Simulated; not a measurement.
What DFT gives for LaFe2

```
CELL_PARAMETERS angstrom
0.00000 3.91296 3.91296
3.91296 0.00000 3.91296
3.91296 3.91296 0.00000
ATOMIC_POSITIONS crystal
La 0.00000 0.00000 0.00000
La 0.25000 0.25000 0.25000
Fe 0.62500 0.62500 0.62500
Fe 0.12500 0.62500 0.62500
Fe 0.62500 0.62500 0.12500
Fe 0.62500 0.12500 0.62500
```

Single point with PBE, no spin polarisation. Cutoff 420 eV, PAW datasets, 8×8×8 Γ-centred k mesh, fermi-dirac filling (width 0.0505 eV).

Task: Which element gives electrons and which takes them?

Result: Bader charges in e: La +1.09, Fe -0.55. In the mean La gives up most and Fe takes most.

Task: Is the cell too large or too small?

Result: The pressure is -15.8 GPa (compression positive), so with the atoms held at these fractions the cell would first shrink.

Task: Are the atoms at rest?

Result: The forces vanish by the symmetry of the sites.

Task: Metal or insulator?

Result: It is a metal, with about 19 states/eV a cell as the mean within 0.25 eV of the Fermi level, mostly Fe d (92 %).

Task: What do density and ELF say about some of the short contacts?

Result: Fe–Fe at 2.77 Å: least valence density 0.23 e/Å³ and ELF 0.34 there. La–Fe at 3.24 Å: least valence density 0.15 e/Å³ and ELF 0.19 there. La–La at 3.39 Å: least valence density 0.11 e/Å³ and ELF 0.05 there. These are pseudo-fields; inside the PAW spheres they differ from the all-electron ones.

Task: Is it stable against the elements?

Result: 0.54 eV an atom against the elements' usual phases (free molecules for gases, crystals otherwise, with no correction for O₂ or N₂), so at this geometry it isn't bound against them. Relaxing would lower it.

Origin: a known structure type with other elements, at an estimated volume, so it need not be a known compound. Caveats: no spin polarisation, so a magnetic state may lie lower; atoms or cell far from equilibrium; f levels without a U or exact exchange are poorly placed.

The run behind this (6 atoms in its input) took 46 s on one thread (processor not recorded). The program was a development build.
